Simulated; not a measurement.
The relaxed structure here is a generated cell of AlCu: the first start was made by placing the elements on the sites of a structure type, and the end was not matched to a known phase here, so it may be hypothetical.

One starting cell of AlCu (a generated cell, AlCu built in the AFLOW prototype AB_oP8_62_c_c (B29, as in SnS)) was relaxed twice with the program (plane waves, PAW, scalar-relativistic): with PBEsol at 420 eV and with PBE at 420 eV. The PBEsol result:

```
CELL_PARAMETERS angstrom
      1.41971    -4.69619     0.00000
      1.41971     4.69619     0.00000
      0.00000     0.00000     3.99056
ATOMIC_POSITIONS crystal
  Al 0.84154 0.15846 0.75000
  Al 0.15846 0.84154 0.25000
  Cu 0.57590 0.42410 0.75000
  Cu 0.42410 0.57590 0.25000
```

```
quantity                          PBEsol   PBE
--------------------------------  ------  ----
space group                         Cmcm  Cmcm
volume (Å³/atom)                   13.30   ___
a (Å)                              2.839   ___
b (Å)                              9.392   ___
c (Å)                              3.991   ___
gap (eV, no spin-orbit coupling)    0.00   ___
```

Task: Fill in the PBE column.

Result: 
- volume (Å³/atom), PBE: 13.80
- a (Å), PBE: 2.876
- b (Å), PBE: 9.505
- c (Å), PBE: 4.038
- gap (eV, no spin-orbit coupling), PBE: 0.00

Both levels end in the same structure; PBE's volume is 3.7 % larger. Neither column is exact.

No spin polarisation in the result.

The run could not lose the symmetry of its start, so the end can be a saddle point.

The program is a quantum-chemistry and plane-wave code.
